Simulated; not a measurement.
LaSi2Ni2:
```xyz
5
Lattice="-2.0600 2.0600 4.8449 2.0600 -2.0600 4.8449 2.0600 2.0600 -4.8449" Properties=species:S:1:pos:R:3 pbc="T T T"
Ni     0.0000     2.0600     2.4224
Ni     2.0600     0.0000     2.4224
La     0.0000     0.0000     0.0000
Si     0.0000     0.0000     3.5565
Si     0.0000     0.0000     6.1333
```

Relaxed with PBE. Special points in fractions of this cell's reciprocal vectors: Γ (0.000, 0.000, 0.000); X (0.000, 0.000, 0.500); P (0.250, 0.250, 0.250); N (0.000, 0.500, 0.000); M (0.500, 0.500, -0.500); S (0.295, 0.705, -0.295); S0 (-0.295, 0.295, 0.295); R (-0.090, 0.090, 0.500); G (0.500, 0.500, -0.090).

List the band energies nearest the Fermi level at these points for PBE in a plane-wave PAW code.

In eV from the Fermi level; about four levels below and three above (degenerate sets whole), none deeper than 8.9 eV; points with the same levels are listed once.

```json
[
 {"k": "Γ", "below": "-1.30 -1.30 -1.30 -0.79 -0.49", "above": "1.39 1.39 1.91"},
 {"k": "X", "below": "-1.26 -0.50 -0.47 -0.46", "above": "2.22 2.53 2.75"},
 {"k": "P", "below": "-0.83 -0.83 -0.46 -0.46", "above": "1.90 2.65 2.65"},
 {"k": "N", "below": "-1.83 -1.58 -1.20 -0.15", "above": "1.21 1.34 1.64"},
 {"k": "M", "below": "-1.34 -0.79 -0.70 -0.70", "above": "0.34 0.92 2.30"},
 {"k": "S", "below": "-1.75 -1.75 -0.10 -0.03", "above": "0.14 1.83 2.03"},
 {"k": "R", "below": "-0.83 -0.62 -0.47 -0.33", "above": "2.23 2.51 2.72"}
]
```

Space group I4/mmm. The workflow started from an entry of the Crystallography Open Database (COD). Its standing as an ambient phase is unchecked. The PBE relaxation kept the symmetry of its start; whether a distortion lowers the energy is not shown. The workflow began spin-polarised and lost its moments. Scalar-relativistic: spin–orbit coupling is off unless named, which matters more the heavier the elements.

Potentials: the later of the program's two PAW sets.
